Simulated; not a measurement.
Input file for the unnamed code:

Unnamed-code input:
```yaml
crystal:
  lattice:
    - [7.8083996083, 0.0, 0.0]
    - [-3.9041998041, 6.7622724237, 0.0]
    - [0.0, 0.0, 6.7924874167]
  atoms:
    - { symbol: Si, position: [0.0, 0.0, 0.0] }
    - { symbol: Te, position: [0.1660885073, 0.3321770146, 0.7584951626] }
    - { symbol: Te, position: [0.3321770146, 0.1660885073, 0.2415048374] }
    - { symbol: Si, position: [0.0, 0.5, 0.0] }
    - { symbol: Te, position: [0.1660885073, 0.8339114927, 0.7584951626] }
    - { symbol: Te, position: [0.3333333333, 0.6666666667, 0.2276577744] }
    - { symbol: Si, position: [0.5, 0.0, 0.0] }
    - { symbol: Te, position: [0.6666666667, 0.3333333333, 0.7723422256] }
    - { symbol: Te, position: [0.8339114927, 0.1660885073, 0.2415048374] }
    - { symbol: Si, position: [0.5, 0.5, 0.0] }
    - { symbol: Te, position: [0.6678229854, 0.8339114927, 0.7584951626] }
    - { symbol: Te, position: [0.8339114927, 0.6678229854, 0.2415048374] }
    - { symbol: Si, position: [0.0, 0.0, 0.5] }
kpoints:
  mp_grid: { grid: [6, 6, 6] }
basis: { xc_grid: 2 }
hamiltonian:
  xc: pbe
  pseudopotentials: { paw: { folder: ./paw }, kind: paw }
scf:
  occupations: { method: gaussian, width: 0.05 }
relax:
  f_tol: 0.01
  max_steps: 60
  cell: { stress_tol: 0.008 }
output: { eigenvalues: true }
```

Output (shortened):

```
Relaxation: its limit of steps is 60 (relax.max_steps)
Pseudopotentials: kind: paw
Pseudopotential: Si, paw, valence charge 4
Pseudopotential: Te, paw, valence charge 16
Functional definition: PBE
Crystal: 13 atoms, lattice volume = 358.660 Å³
Basis set: ecut = 420 eV, 7013 PW (Γ), exchange–correlation on 108×108×96 points (8 copies of the dense FFT grid, shifted against one another)
Bands: 89, of which v1, the nominal top of the filled ones, is band 74 counted from 1 (73 counted from 0)
Symmetry: 12 space group operations
Space group: P-3m1 (ITA 164), of the structure as read, at distance tolerance 7.1e-5 Å
k-points: 34 of 216
Initial density: superposition of atomic densities (chi_scale 0.1, normalization cell, long waves kept (reshape's long-wave potential 0.02 eV rms))
Initial wavefunctions: pseudopotential atomic-orbital guess
Eigensolver: davidson
Functional: x = pbe(κ = 0.804, μ = 0.2195149727645171), c = pbe(β = 0.06672455060314922)
all-band conjugate gradients solve this SCF's bands
SCF 1 converged in 9 iterations: F = -59018.193378 eV  dr2 = 9.20e-9
relax step   1: F+E_penalty+E_count = -59018.19337847 eV  Δ(F+E_penalty+E_count) = +0.000e0 eV  max|allowed force component| = 4.237e-2 eV/Å  Δτ_max = 0.0000 Å  P = -0.041 GPa  Ω = 358.660 Å³  (9 SCF iters, dr2 threshold 1.00e-7 eV, accepted)
density extrapolation: transplant  |δρ|_rms = 1.727e-2 e/Å³  SAD shift = 3.584e-2 e/Å³
Crystal: 13 atoms, lattice volume = 359.874 Å³
Basis set: ecut = 420 eV, 7109 PW (Γ), exchange–correlation on 108×108×96 points (8 copies of the dense FFT grid, shifted against one another)
Initial density: handed on by an earlier stage of this run
Initial wavefunctions: those handed on with the density
SCF 2 converged in 6 iterations: F = -59018.190429 eV  dr2 = 2.89e-8
relax step   2: F+E_penalty+E_count = -59018.19042858 eV  Δ(F+E_penalty+E_count) = +2.950e-3 eV  max|allowed force component| = 7.150e-2 eV/Å  Δτ_max = 0.0177 Å  P = +0.026 GPa  Ω = 359.874 Å³  energy of the carried Pulay correction = -1.398e-4 eV  (6 SCF …
density extrapolation: transplant  |δρ|_rms = 1.736e-2 e/Å³  SAD shift = 2.315e-2 e/Å³
Crystal: 13 atoms, lattice volume = 358.988 Å³
Basis set: ecut = 420 eV, 7037 PW (Γ), exchange–correlation on 108×108×96 points (8 copies of the dense FFT grid, shifted against one another)
SCF 3 converged in 9 iterations: F = -59018.194087 eV  dr2 = 2.86e-12
relax step   3: F+E_penalty+E_count = -59018.19408690 eV  Δ(F+E_penalty+E_count) = -7.084e-4 eV  max|allowed force component| = 1.643e-3 eV/Å  Δτ_max = 0.0066 Å  P = -0.001 GPa  Ω = 358.988 Å³  energy of the carried Pulay correction = -3.782e-5 eV  (9 SCF iters, accepted)
Crystal: 13 atoms, lattice volume = 358.988 Å³
Initial wavefunctions: pseudopotential atomic-orbital guess (no wavefunctions were taken with the density)
SCF 4 converged in 7 iterations: F = -59018.194123 eV  dr2 = 9.58e-13
relax step   4: F+E_penalty+E_count = -59018.19412303 eV  Δ(F+E_penalty+E_count) = -3.613e-5 eV  max|allowed force component| = 1.644e-3 eV/Å  Δτ_max = 0.0000 Å  P = -0.001 GPa  Ω = 358.988 Å³  stress off target by 5.18e-3 GPa  SCF on the basis re-selected at …
SCF converged after 7 iterations
Free energy (F): -59018.194123 eV
Harris-Foulkes:  -59018.194123 eV  (|F-HF|=1.46e-11)
Internal energy: -59018.185590 eV  (E = F + TS)
E sigma→0 (E₀):  -59018.189857 eV
Entropy (-TS):   -0.008533 eV (-0.656 meV/atom)
Fermi energy:    8.452626 eV
--- Per-component energies (eV) ---
  E_band       = -2063.800365
  E_kinetic    = 1574.827822
  E_local      = -13837.271161  (includes V_loc(G=0)·N_el)
  E_nonlocal   = 635.524705
  E_hartree    = 6893.498419
  E_xc         = -1259.759847
  E_vxc        = -1051.167549  (∫ρ·V_xc dr)
  E_paw        = -39924.048683  (= ΣΔE_a)
  E_vpaw       = -3172.711925  (= ΣTr[D̂ρ^β])
  E_aug_tail   = 0.000918  (compensation charges beyond the density's cutoff)
  E_ewald      = -13100.957764
  E_smearing   = -0.008533  (= −TS)
  E_closure    =  0.000000  (closes the sum)
  Σ components = -59018.194123   (vs F -59018.194123, Δ=0.00e0)
--- Forces (eV/Å), atoms counted from 1 ---
  atom   1  Si     0.00000000     0.00000000     0.00000000
  atom   2  Te     0.00000000    -0.00164414    -0.00053192
  atom   3  Te    -0.00142387    -0.00082207     0.00053192
  atom   4  Si     0.00000000     0.00000000     0.00000000
  atom   5  Te    -0.00142387     0.00082207    -0.00053192
  atom   6  Te     0.00000000     0.00000000    -0.00096626
  atom   7  Si     0.00000000     0.00000000     0.00000000
  atom   8  Te     0.00000000     0.00000000     0.00096626
  atom   9  Te     0.00142387    -0.00082207     0.00053192
  atom  10  Si     0.00000000     0.00000000     0.00000000
  atom  11  Te     0.00142387     0.00082207    -0.00053192
  atom  12  Te     0.00000000     0.00164414     0.00053192
  atom  13  Si     0.00000000     0.00000000     0.00000000
  max |Σ_I F_I| component: 1.38e-17 eV/Å
--- Stress (GPa, compression-positive) ---
       -0.003399       0.000000       0.000000
        0.000000      -0.003399       0.000000
        0.000000       0.000000       0.005181
  P = ⅓ Tr σ = -0.0005 GPa (-0.005 kbar)
  The stress holds the Pulay correction. Without it, at fixed plane waves, as pw.x and ABINIT print it: P = -0.0190 GPa
  The stress includes an estimate of the error left by incomplete SCF convergence (largest component  0.0000 GPa; it does not cover the PAW one-centre terms).
--- Band table (eV; the first three rows and the last of 34) ---
  k-point 0: bands = ["-28.4303", "-28.4291", "-28.4275", "-28.4275", "-28.4269", "-28.4269", "-28.4229", "-28.4229", "-28.4221", "-28.4221", "-28.4189", "-28.4179", "-28.4012", "-28.3998", "-28.3972", "-28.3972", "-28.3966", "-28.3966", "-28.3667", …
  k-point 1: bands = ["-28.4302", "-28.4292", "-28.4275", "-28.4275", "-28.4269", "-28.4269", "-28.4229", "-28.4229", "-28.4222", "-28.4222", "-28.4188", "-28.4179", "-28.4011", "-28.3998", "-28.3972", "-28.3972", "-28.3966", "-28.3966", "-28.3666", …
  k-point 2: bands = ["-28.4300", "-28.4294", "-28.4274", "-28.4274", "-28.4270", "-28.4270", "-28.4227", "-28.4227", "-28.4223", "-28.4223", "-28.4186", "-28.4181", "-28.4009", "-28.4001", "-28.3972", "-28.3972", "-28.3966", "-28.3966", "-28.3665", …
  k-point 33: bands = ["-28.4287", "-28.4285", "-28.4281", "-28.4281", "-28.4270", "-28.4270", "-28.4226", "-28.4226", "-28.4205", "-28.4205", "-28.4205", "-28.4205", "-28.3993", "-28.3989", "-28.3984", "-28.3984", "-28.3969", "-28.3969", "-28.3662", …
  band table: 89 of 89 bands, residual norms ≤ 1.0e-3 eV
--- Relaxed structure (3 steps of the walk, 2 accepted, 1 SCFs on fresh bases) ---
  F+E_penalty+E_count = -59018.19412303 eV   max|allowed force component| = 1.644e-3 eV/Å   (the final SCF, on the basis selected at the relaxed cell)
to start a new deck from the relaxed geometry:
  cell:  # Å, volume = 358.9882 Å³
    - [7.814732552842222, -2.8890806729854374e-11, 0.0]
    - [-3.9073662763960906, 6.767756914557028, 0.0]
    - [0.0, 0.0, 6.787678652893063]
  atoms:
    - { symbol: Si, position: [0.0, 0.0, 5.0978941156238473e-57] }
    - { symbol: Te, position: [0.16595221311269046, 0.33190442622538097, 0.7589966353318848] }
    - { symbol: Te, position: [0.33190442622538097, 0.16595221311269048, 0.24100336466811548] }
    - { symbol: Si, position: [-2.7755575615628914e-17, 0.5, 0.0] }
    - { symbol: Te, position: [0.16595221311269043, 0.8340477868873095, 0.7589966353318848] }
    - { symbol: Te, position: [0.33333333333333326, 0.6666666666666667, 0.22668374138131692] }
    - { symbol: Si, position: [0.5, 0.0, 0.0] }
    - { symbol: Te, position: [0.6666666666666667, 0.33333333333333337, 0.7733162586186832] }
    - { symbol: Te, position: [0.8340477868873095, 0.16595221311269048, 0.24100336466811548] }
    - { symbol: Si, position: [0.49999999999999994, 0.49999999999999994, 0.0] }
    - { symbol: Te, position: [0.668095573774619, 0.8340477868873096, 0.7589966353318848] }
    - { symbol: Te, position: [0.8340477868873093, 0.668095573774619, 0.24100336466811548] }
    - { symbol: Si, position: [0.0, 0.0, 0.5000000000000001] }
```

Cost: roughly 6 core-minutes on shared cores.

The start of the workflow was typed in or built on a structure type; neither database checked (COD, Materials Project) lists it. Its standing as an ambient phase is unchecked. The cell was relaxed with PBE under the symmetry of its start; whether a distortion lowers the energy is not shown. Scalar-relativistic: spin–orbit coupling is off unless named, which matters more the heavier the elements.

Potentials: the earlier of the program's two PAW sets.

The unnamed code is a plane-wave DFT program.
